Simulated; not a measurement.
## Structure search for BeSO

All numbers below come from DFT PBE, scalar-relativistic, plane waves, PAW. All cells share a 420 eV cutoff and Γ-centred k meshes spaced at most about 0.3 Å⁻¹ (about 0.25 or finer for metals, 2π included). Spin is collinear in cells that carry moments; the others ran without spin or lost their moments.

Formation energies are uncorrected and refer to the elements' standard structures at the same level (O₂ as a molecule).

These are static total energies at zero pressure. Larger cells and other orderings weren't all tried, so the list isn't exhaustive. No dispersion correction is applied, so the spacing and binding between layers, chains or molecules are poorly described (P4/nmm, P-6m2 at 17.1 Å³/atom, Pmmm, P-6m2 at 12.1 Å³/atom, P4/mmm), and this can change margins and order among such cells. Kohn–Sham gaps at this level usually fall short of measured ones. The reference form of S is held partly by dispersion forces, which this level lacks. The magnetic state reached may not be the lowest.

Invented guesses were relaxed alike, and ends that match in structure, energy and magnetic state were merged. ΔE counts from the first row. Coordination counts O or S atoms around Be (for each partner element, those within 1.25 times its shortest distance or 1.15 times the sum of covalent radii, where it is the nearest in units of that sum or under 1.3; the shortest distance is added where it is long for a bond). The ends were matched against large subsets of the Crystallography Open Database and the Materials Project, so a missing match doesn't prove that a structure is unreported.

```tsv
#	reached from	type and space group	atoms	Å³/atom	coordination	ΔE (meV/atom)	gap on mesh (eV)	moments	in databases
1	TiBrN type (Pmmn), changed on relaxing	P4/nmm (No. 129)	6	15.0	Be 4	0	0.36	none	no match
2	CoTeSe type (P3m1), changed on relaxing	P-6m2 (No. 187)	3	17.1	Be 3	31	0.00	none	no match
3	TbCoC type (Pmmm)	Pmmm (No. 47)	3	23.9	Be 2	742	0.00	parallel, 0.8 μB	no match
4	SrBeGe type (P-6m2)	P-6m2 (No. 187)	3	12.1	Be 3	1633	0.00	none	no match
5	random cell	P4/mmm (No. 123)	3	14.2	Be 2	1976	0.00	none	no match
6	KHgSb type (P6_3/mmc)	P6_3/mmc (No. 194)	6	11.5	Be 6 from 2.6 Å	2145	0.00	none	no match
7	random cell	P6/mmm (No. 191)	6	12.2	Be 6 from 2.9 Å	2198	0.00	none	no match
```

The lowest: Space group P4/nmm (No. 129), tetragonal, a = 3.146 Å, c = 9.065 Å. Be is surrounded by 4 O at 1.67 Å; around S lie 4 S at 2.33 Å; O is surrounded by 4 Be at 1.67 Å. Its energy over the elements is −1.422 eV/atom. It lies below the elements, which doesn't yet make it stable against other compounds or structures. An observed structure of this formula, if there is one, may be missing.

```yaml
crystal:
  lattice:
    - [3.14571, 0.00000, 0.00000]
    - [0.00000, 3.14571, 0.00000]
    - [0.00000, 0.00000, 9.06480]
  atoms:
    - { symbol: Be, position: [0.00000, 0.00000, 0.00000] }
    - { symbol: Be, position: [0.50000, 0.50000, 0.00000] }
    - { symbol: S, position: [0.50000, 0.00000, 0.46216] }
    - { symbol: S, position: [0.00000, 0.50000, 0.53784] }
    - { symbol: O, position: [0.50000, 0.00000, 0.93649] }
    - { symbol: O, position: [0.00000, 0.50000, 0.06351] }
```

The second: Space group P-6m2 (No. 187), hexagonal, a = 2.642 Å, c = 8.475 Å. Around Be lie 3 O at 1.53 Å; around S lie 6 S at 2.64 Å; around O lie 3 Be at 1.53 Å. Counting O or S atoms around Be, the first has Be 4 and the second has Be 3. The first holds S–S nets (shortest 2.33 Å); in the second the shortest S–S distance is 2.64 Å, near bonding range too. Cells relaxed within their symmetry can be saddle points.

```yaml
crystal:
  lattice:
    - [2.64196, 0.00000, 0.00000]
    - [-1.32098, 2.28801, 0.00000]
    - [0.00000, 0.00000, 8.47505]
  atoms:
    - { symbol: Be, position: [0.00000, 0.00000, 0.00000] }
    - { symbol: S, position: [0.33333, 0.66667, 0.50000] }
    - { symbol: O, position: [0.66667, 0.33333, 0.00000] }
```

Some structure types and database cells were kept out of the candidates from the start, so a known form may be missing.
